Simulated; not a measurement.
ZnPd:
```cif
data_PdZn
_chemical_formula_sum 'Zn1 Pd1'
_space_group_name_H-M_alt 'P 1'
_space_group_IT_number 1
_cell_length_a 2.90099
_cell_length_b 2.90099
_cell_length_c 3.42939
_cell_angle_alpha 90.000
_cell_angle_beta 90.000
_cell_angle_gamma 90.000
loop_
_space_group_symop_operation_xyz
  'x, y, z'
loop_
_atom_site_label
_atom_site_type_symbol
_atom_site_fract_x
_atom_site_fract_y
_atom_site_fract_z
_atom_site_occupancy
Zn1 Zn 0.50000 0.50000 0.50000 1
Pd1 Pd 0.00000 0.00000 0.00000 1
```

Relaxed with PBE (plane waves, PAW). Indices refer to the conventional cell of P4/mmm, a = b = 2.9010 Å, c = 3.4294 Å, α = β = γ = 90.00°.

### Question
Simulate the powder diffraction pattern (Cu Kα, λ = 1.54184 Å; lines above 1 %) up to 2θ = 90°.

### Answer
Simulated powder pattern, Cu Kα, λ = 1.54184 Å (kinematic, ideal powder, no thermal factors, no anomalous dispersion; the 30 strongest lines at most, above 1 %, up to 2θ = 90°):

| 2θ (°) | d (Å) | I/Imax (%) | hkl |
|---|---|---|---|
| 25.98 | 3.429 | 3.9 | (001) |
| 30.82 | 2.901 | 5.0 | (100) |
| 40.74 | 2.215 | 100 | (101) |
| 44.15 | 2.051 | 39 | (110) |
| 51.94 | 1.760 | 2.0 | (111) |
| 53.44 | 1.715 | 11 | (002) |
| 62.97 | 1.476 | 1.1 | (102) |
| 64.21 | 1.450 | 12 | (200) |
| 71.74 | 1.316 | 17 | (112) |
| 78.89 | 1.213 | 26 | (211) |
| 88.24 | 1.107 | 10.0 | (202) |

The workflow started from a Materials Project entry (that database holds measured and hypothetical structures alike); the Crystallography Open Database files this formula in space group No. 123, but the cells were not matched. Whether it is the stable phase at ambient conditions was not checked. Symmetry was held in the PBE relaxation; of distortions, only those at the zone centre were tested. No spin polarisation was allowed. Axis ratios of metals converge slowly with the k-mesh, so a and c are less sure than the volume.

Potentials: the later of the program's two PAW sets.
